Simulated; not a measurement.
Relaxed SrSnO$_{3}$ (cubic perovskite):

```
SrSnO3
1.0
    4.06001     0.00000     0.00000
    0.00000     4.06001     0.00000
    0.00000     0.00000     4.06001
Sr Sn O
1 1 3
Direct
  0.50000   0.50000   0.50000
  0.00000   0.00000   0.00000
  0.50000   0.00000   0.00000
  0.00000   0.50000   0.00000
  0.00000   0.00000   0.50000
```

Two-dimensional scan of atom 3 (O, nearest neighbour Sn at 2.030 Å; its periodic images, 4.1 Å or more away, move with it): u runs along (1.000, 0.000, 0.000), v along (0.000, 1.000, 0.000) (Cartesian). Cell and other atoms are fixed.

All values below come from r2SCAN (plane waves to 500 eV, PAW, scalar-relativistic). k mesh 7×7×7 (Γ-centred), Fermi-Dirac smearing 0.05 eV. E stands for the smeared free energy. Points where atoms come too close for the PAW data are left out (x in tables, blank in figures). SrSnO3 was relaxed with its symmetry unable to fall. This is one of several known forms of SrSnO3; the measured ambient cells at hand have space group No. 62. ΔE is measured from the undisplaced structure. Axes are in Å.

### Question
Predict the ΔE (meV/cell) at all points of the grid u = -0.670, -0.335, 0.000, 0.335, 0.670 by v = -0.670, -0.335, 0.000, 0.335, 0.670.

### Answer
ΔE (meV/cell), with u across and v down:

```
v \ u   -0.670  -0.335  0.000  0.335  0.670
------  ------  ------  -----  -----  -----
-0.670       x    1933    814   1933      x
-0.335       x    1780    159   1780      x
0.000        x    1875      0   1875      x
0.335        x    1780    159   1780      x
0.670        x    1933    814   1933      x
```

(A displaced cell: forces are minus the slopes of the energy, force constants its curvatures, and phonons follow from these.)
